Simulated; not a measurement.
AgI:
```xyz
2
Lattice="0.0000 3.2878 3.2878 3.2878 0.0000 3.2878 3.2878 3.2878 0.0000" Properties=species:S:1:pos:R:3 pbc="T T T"
Ag     0.0000     0.0000     0.0000
I      1.6439     1.6439     1.6439
```

Relaxed with r²SCAN. Special points in fractions of this cell's reciprocal vectors: Γ (0.000, 0.000, 0.000); X (0.500, 0.000, 0.500); U (0.625, 0.250, 0.625); K (0.375, 0.375, 0.750); L (0.500, 0.500, 0.500); W (0.500, 0.250, 0.750).

Task: List the band energies nearest the valence-band maximum at these points for the unnamed program at the r²SCAN with spin–orbit coupling level (PAW).

Result: In eV from the valence-band maximum; about four levels below and three above (degenerate sets whole), none deeper than 8.9 eV; points with the same levels are listed once.

| k | below | above |
|---|---|---|
| Γ | 0.00 0.00 0.00 0.00 | 1.60 1.60 5.95 5.95 |
| X | -2.11 -2.11 -1.71 -1.71 | 3.79 3.79 4.04 4.04 |
| U | -2.15 -2.07 -1.55 -1.51 | 4.12 4.16 5.05 |
| L | -1.04 -1.04 -0.73 -0.73 | 3.03 3.03 6.48 6.48 |
| W | -2.26 -2.22 -1.73 -1.71 | 4.76 5.10 5.29 |

Space group F-43m (zinc blende). The cell was relaxed with r²SCAN under the symmetry of its start. The run is not spin-polarised.

Potentials: the earlier of the program's two PAW sets.
